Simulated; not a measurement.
## Structure search for Y2C3

The calculation used an electronic-structure code, DFT PBE, scalar-relativistic, plane waves, PAW. Settings: cutoff 420 eV, Γ-centred meshes spaced at most about 0.3 Å⁻¹, and about 0.25 Å⁻¹ or finer for metals (2π included), Gaussian smearing. Cells run with spin keep no moment; the others have no spin polarisation.

Energies over the elements count from the elements' standard structures at the same level, with no fitted energy shifts.

These are static total energies at zero pressure. The comparison covers the computed candidates alone. The reference form of C is held partly by dispersion forces, which this level lacks.

Invented guesses were relaxed alike, and ends that match in structure were merged. ΔE counts from the first row. Coordination counts C atoms around Y (those within 1.25 times the shortest such distance or 1.15 times the sum of covalent radii; a plus sign parts nearer from farther groups; the shortest distance is added where it is long for a bond; a slash parts the counts of unlike sites). The ends were matched against large subsets of the Crystallography Open Database and the Materials Project, so a missing match doesn't prove that a structure is unreported.

```csv
#,reached from,type and space group,atoms,Å³/atom,coordination,ΔE (meV/atom),gap on mesh (eV),in databases,checks
1,Mg2C3 type (C2/m),C2/m (No. 12),5,14.1,Y 6+1,0,0.00,no match,"phonons real on a 2×2×1 q mesh, imaginary between its points (to 64i cm⁻¹, which can come from the interpolation)"
2,Cu3Te2 type (P4mm),P4mm (No. 99),5,16.4,Y 6/4+4,1414,0.00,no match,-
3,random cell,P6/mmm (No. 191),5,21.2,Y 6,1561,0.00,no match,-
4,random cell,I4/mmm (No. 139),5,18.4,Y 5,1806,0.00,no match,-
5,random cell,Pm-3m (No. 221),5,16.8,Y 6/12,1847,0.00,no match,-
6,random cell,P6/mmm (No. 191),5,21.8,Y 6/12 from 3.8 Å,2822,0.00,no match,-
```

The lowest: Space group C2/m (No. 12), monoclinic, a = 5.259 Å, b = 5.195 Å, c = 5.307 Å, β = 103.2°. Around Y lie 6 C at 2.43–2.68 Å and 1 C at 2.96 Å; around C on a site of symmetry m lie 1 C at 1.37 Å and 5 Y at 2.48–2.68 Å; C on a site of symmetry 2/m is surrounded by 2 C at 1.37 Å and 2 Y at 2.43 Å. Its energy over the elements is −0.26 eV/atom. It lies below the elements, which doesn't yet make it stable against other compounds or structures. An observed structure of this formula, if there is one, may be missing.

```cif
data_structure
_symmetry_space_group_name_H-M 'C2/m'
_symmetry_Int_Tables_number 12
_cell_length_a 5.2587
_cell_length_b 5.1951
_cell_length_c 5.3066
_cell_angle_alpha 90.000
_cell_angle_beta 103.250
_cell_angle_gamma 90.000
_cell_volume 141.11
loop_
_atom_site_label
_atom_site_type_symbol
_atom_site_symmetry_multiplicity
_atom_site_Wyckoff_symbol
_atom_site_fract_x
_atom_site_fract_y
_atom_site_fract_z
_atom_site_occupancy
Y1 Y 4 i 0.70409 0.50000 0.79179 1
C1 C 4 i 0.18324 0.50000 0.72892 1
C2 C 2 d 0.00000 0.50000 0.50000 1
```

The second: Space group P4mm (No. 99), tetragonal, a = 4.098 Å, c = 4.887 Å. Y on its first site is surrounded by 1 C at 2.33 Å and 5 C at 2.47–2.56 Å; around Y on its second site lie 4 C at 2.29 Å and 4 C at 2.90 Å; around C on a site of symmetry 2mm lie 2 C at 2.26 Å, 2 Y at 2.29 Å, 2 Y at 2.47 Å and 4 C at 2.90 Å; around C on a site of symmetry 4mm lie 4 C at 2.26 Å, 1 Y at 2.33 Å, 1 Y at 2.56 Å and 4 Y at 2.90 Å. Counting C atoms around Y, the first has Y 6+1 and the second has Y 6/4+4. The first holds C–C units of three or more atoms (shortest 1.37 Å); in the second the shortest C–C distance is 2.26 Å. Shaken at random and relaxed again, row 1 came back. Cells without such a test can be saddle points.

```cif
data_structure
_symmetry_space_group_name_H-M 'P4mm'
_symmetry_Int_Tables_number 99
_cell_length_a 4.0977
_cell_length_b 4.0977
_cell_length_c 4.8870
_cell_angle_alpha 90.000
_cell_angle_beta 90.000
_cell_angle_gamma 90.000
_cell_volume 82.06
loop_
_atom_site_label
_atom_site_type_symbol
_atom_site_symmetry_multiplicity
_atom_site_Wyckoff_symbol
_atom_site_fract_x
_atom_site_fract_y
_atom_site_fract_z
_atom_site_occupancy
Y1 Y 1 a 0.00000 0.00000 0.74774 1
Y2 Y 1 b 0.50000 0.50000 0.24005 1
C1 C 2 c 0.50000 0.00000 0.02926 1
C2 C 1 a 0.00000 0.00000 0.22369 1
```

Some candidate types were left out of the draw beforehand, so a known form may be missing.
